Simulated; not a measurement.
LaGaO$_{3}$ in space group R-3c (No. 167; La on 6a, Ga on 6b, O on 18e) at seven volumes, PBEsol in a plane-wave PAW code, shape and atoms relaxed at each. One row is withheld.

```csv
V (Å³/atom),P (GPa),gap on the k-mesh (eV)
10.635,21.20,4.40
10.986,12.93,4.38
11.336,5.91,4.03
11.687,-0.01,3.70
12.037,-5.00,3.40
12.388,-9.19,3.11
12.739,?,?
```

Fit the shown pressures and predict the withheld one.

Third-order Birch–Murnaghan: P = (3/2)B₀(x^(7/2) − x^(5/2))[1 + (3/4)(B′ − 4)(x − 1)] with x = (V₀/V)^(2/3). Least squares on the six rows gives V₀ = 11.687 Å³/atom, B₀ = 180.7 GPa, B′ = 4.62. At V = 12.739, x = 0.9442 and P = -12.77 GPa. The run itself gave -12.73 GPa.

Do the same for the gap.

A parabola in y = ln(V/V₀) gives E_g = 3.75 + (-10.1)y + (-28)y² eV; at y = 0.0862 that is 2.68 eV. The run gave 2.84 eV, so one smooth curve does not hold; the edges may move to other bands or points.

The first step of the workflow began from a Materials Project structure, measured or hypothetical; the Crystallography Open Database files this formula in space group No. 167, but the cells were not matched. Whether it is the stable phase at ambient conditions was not checked. Symmetry was held in the PBEsol relaxation; phonons show weakly imaginary modes. Scalar-relativistic: spin–orbit coupling is off unless named, which matters more the heavier the elements.

Potentials: the later of the program's two PAW sets.
